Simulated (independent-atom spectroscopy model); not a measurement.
Calculated for a thin film: kinematic factor at the mean atomic weight, Rutherford cross section in the laboratory frame with L'Ecuyer screening, area = atoms × cross section. Energy loss, isotope splitting and nuclear resonances are left out, resolution is ideal, and atoms about as light as the ion give no peak. Conditions: 1 MeV ⁴He ions, scattering angle 160°.

Question: Which composition gives this spectrum?

```
energy (keV)  relative intensity
         260                 1.1
         767               100.0
         840                59.7
```

In this model the signal per atom, relative to the largest, is 0.0193 for the peak at 260, 0.515 for the peak at 767, 1.00 for the peak at 840.

A. Y₂Ni₁₃C₂
B. Y₂Ni₂₆C₅
C. YNiC₂
D. Y₄Ni₁₃C₄

Answer: D. Assignments: 260 C, 767 Ni, 840 Y. Intensity over signal per atom gives C 1.1/0.0193 ≈ 60, Ni 100.0/0.515 ≈ 190, Y 59.7/1.00 ≈ 60, in the ratio 4 : 13 : 4.
